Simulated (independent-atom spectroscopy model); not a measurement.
Simulated survey. Each area is atoms × Dirac-Hartree-Slater cross section × dipole angular factor (unpolarised light) × TPP-2M mean free path, with flat transmission and tabulated elemental binding energies, so there are no chemical shifts. The TPP-2M gap parameter is set to 0, which shortens the paths if the solid is an insulator. At this photon energy non-dipole terms are ignored and TPP-2M is extrapolated. Listed are full shells bound by more than 14 eV, with kinetic energy above 150 eV and area above 1 % of the strongest (a doublet is listed only if both partners pass the cuts on binding and kinetic energy, and then whole if its stronger partner passes 1 %); Auger lines and the 2s levels of N, O and F are left out, and shallow levels are bands in real solids. Conditions: photon energy 9251.7 eV, 54.7° between source and analyser; density 5.84 g/cm³.

Question: Which composition gives this spectrum?

| binding energy (eV) | relative intensity |
| --- | --- |
| 21.1 | 1.9 |
| 37.5 | 1.0 |
| 109.0 | 1.3 |
| 120.5 | 4.8 |
| 206.5 | 2.4 |
| 223.2 | 1.4 |
| 224.6 | 8.2 |
| 243.3 | 4.9 |
| 284.2 | 1.3 |
| 291.0 | 1.8 |
| 319.2 | 5.9 |
| 883.8 | 3.6 |
| 902.4 | 2.6 |
| 980.4 | 13.3 |
| 1003.3 | 9.8 |
| 1187.0 | 10.3 |
| 1274.0 | 6.0 |
| 1297.0 | 35.2 |
| 1403.0 | 20.5 |
| 1436.0 | 6.7 |
| 1575.0 | 21.7 |
| 5723.0 | 32.7 |
| 6164.0 | 17.5 |
| 6208.0 | 100.0 |
| 6548.0 | 12.4 |
| 6722.0 | 51.4 |
| 7126.0 | 32.7 |

In this model the signal per atom, relative to the largest, is 1.00 for the peak at 6208.0, 0.981 for the peak at 5723.0, 0.00482 for the peak at 284.2.

A. Ce₃NdC₈
B. CeNdC₄
C. Ce₂Nd₂C₇
D. CeNd₃C₈

Answer: D. Assignments: 21.1 Nd 5p, 37.5 Nd 5s, 109.0 Ce 4d, 120.5 Nd 4d, 206.5 Ce 4p3/2, 223.2 Ce 4p1/2, 224.6 Nd 4p3/2, 243.3 Nd 4p1/2, 284.2 C 1s, 291.0 Ce 4s, 319.2 Nd 4s, 883.8 Ce 3d5/2, 902.4 Ce 3d3/2, 980.4 Nd 3d5/2, 1003.3 Nd 3d3/2, 1187.0 Ce 3p3/2, 1274.0 Ce 3p1/2, 1297.0 Nd 3p3/2, 1403.0 Nd 3p1/2, 1436.0 Ce 3s, 1575.0 Nd 3s, 5723.0 Ce 2p3/2, 6164.0 Ce 2p1/2, 6208.0 Nd 2p3/2, 6548.0 Ce 2s, 6722.0 Nd 2p1/2, 7126.0 Nd 2s. Intensity over signal per atom gives Nd 100.0/1.00 ≈ 100, Ce 32.7/0.981 ≈ 33, C 1.3/0.00482 ≈ 270, in the ratio 3 : 1 : 8.
